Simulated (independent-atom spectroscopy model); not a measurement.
k-ratios are calculated against notional pure-element standards by Monte Carlo with 8000 tracks; absorption is included, secondary fluorescence is not, and H to Be give no line.

Question: At 15 keV and take-off angle 52.5° a compound of density 7.796 g/cm³ gives the k-ratios Ce Lα 0.261, In Lα 0.708. It holds only these elements. What is its simplest formula?

Answer: The composition follows by iterating the matrix correction: CeIn₃, with mass fractions Ce 28.9 %, In 71.1 %. The matrix corrections, mass fraction over k-ratio, are Ce 1.11, In 1.00; the escaping fractions of the generated X-rays are Ce 0.88, In 0.90.

Run: 0.47 s of CPU time on 1 thread of Intel(R) Xeon(R) Processor @ 2.60GHz (shared host), peak memory 0.87 GiB. The time includes the standards where they had not yet been cached.
